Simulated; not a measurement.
Yb:
Space group Im-3m (No. 229); a = 3.9869 Å, b = 3.9869 Å, c = 3.9869 Å, α = 90.00°, β = 90.00°, γ = 90.00°

```json
[
 {"atom": "Yb", "site": "2a", "symmetry": "m-3m", "x": "0.0000", "y": "0.0000", "z": "0.0000"}
]
```
(The calculation used a cell of 1 atom; values per cell refer to that cell.)

Relaxed with PBEsol.

Which orbitals make up the states near the Fermi level in plane-wave PAW PBEsol?

Within 0.5 eV of the Fermi level: Yb 4f 95 %. Projections are on Löwdin-orthogonalised atomic valence shells; empty p or d shells of many metals are not among them.

Tabulate the density of states.

States/eV per cell of 1 atom, in 0.25 eV bins, energy from the Fermi level.

| E (eV) | total | Yb 4f | Yb 5d | Yb 6s |
|---|---|---|---|---|
| -5.45 | 0.00 | 0.00 | 0.00 | 0.00 |
| -5.20 | 0.04 | 0.00 | 0.00 | 0.04 |
| -4.95 | 0.08 | 0.00 | 0.00 | 0.07 |
| -4.70 | 0.10 | 0.00 | 0.01 | 0.09 |
| -4.45 | 0.13 | 0.00 | 0.02 | 0.10 |
| -4.20 | 0.15 | 0.00 | 0.03 | 0.11 |
| -3.95 | 0.17 | 0.00 | 0.05 | 0.11 |
| -3.70 | 0.20 | 0.00 | 0.06 | 0.12 |
| -3.45 | 0.22 | 0.00 | 0.08 | 0.13 |
| -3.20 | 0.25 | 0.00 | 0.10 | 0.13 |
| -2.95 | 0.29 | 0.00 | 0.13 | 0.14 |
| -2.70 | 0.33 | 0.00 | 0.16 | 0.14 |
| -2.45 | 0.37 | 0.00 | 0.20 | 0.15 |
| -2.20 | 0.44 | 0.00 | 0.26 | 0.15 |
| -1.95 | 0.55 | 0.01 | 0.36 | 0.15 |
| -1.70 | 0.74 | 0.01 | 0.53 | 0.16 |
| -1.45 | 0.73 | 0.02 | 0.54 | 0.13 |
| -1.20 | 0.73 | 0.05 | 0.53 | 0.11 |
| -0.95 | 0.76 | 0.11 | 0.53 | 0.09 |
| -0.70 | 1.48 | 0.48 | 0.91 | 0.07 |
| -0.45 | 34.95 | 33.99 | 0.87 | 0.04 |
| -0.20 | 21.02 | 20.41 | 0.54 | 0.05 |
| 0.05 | 0.80 | 0.29 | 0.49 | 0.02 |
| 0.30 | 0.65 | 0.11 | 0.52 | 0.00 |
| 0.55 | 1.84 | 0.12 | 1.61 | 0.01 |
| 0.80 | 2.30 | 0.11 | 1.91 | 0.05 |
| 1.05 | 2.03 | 0.08 | 1.57 | 0.15 |
| 1.30 | 1.76 | 0.05 | 1.58 | 0.09 |
| 1.55 | 1.52 | 0.03 | 1.39 | 0.07 |
| 1.80 | 1.28 | 0.02 | 1.18 | 0.06 |
| 2.05 | 1.09 | 0.02 | 1.01 | 0.05 |
| 2.30 | 0.93 | 0.01 | 0.87 | 0.04 |
| 2.55 | 0.81 | 0.01 | 0.75 | 0.03 |
| 2.80 | 0.62 | 0.00 | 0.58 | 0.03 |
| 3.05 | 0.37 | 0.00 | 0.33 | 0.02 |
| 3.30 | 0.57 | 0.00 | 0.52 | 0.04 |
| 3.55 | 0.75 | 0.01 | 0.68 | 0.04 |
| 3.80 | 0.83 | 0.00 | 0.76 | 0.04 |
| 4.05 | 0.91 | 0.00 | 0.83 | 0.04 |
| 4.30 | 1.01 | 0.00 | 0.92 | 0.04 |
| 4.55 | 1.14 | 0.00 | 1.04 | 0.04 |
| 4.80 | 1.43 | 0.00 | 1.27 | 0.09 |

The first step of the workflow began from a Materials Project structure, measured or hypothetical; the Crystallography Open Database copy checked does not list it. It is not the phase usual at ambient conditions (space group No. 225). The PBEsol relaxation kept the symmetry of its start; whether a distortion lowers the energy is not shown. No spin polarisation was allowed. The 4f shell is in the valence. No Hubbard U is applied. Spin–orbit coupling is left out wherever it is not named.

Potentials: the earlier of the program's two PAW sets. The files were generated under PBE; for other functionals the program regenerates the frozen cores, and for LDA and PBEsol the local potential too.
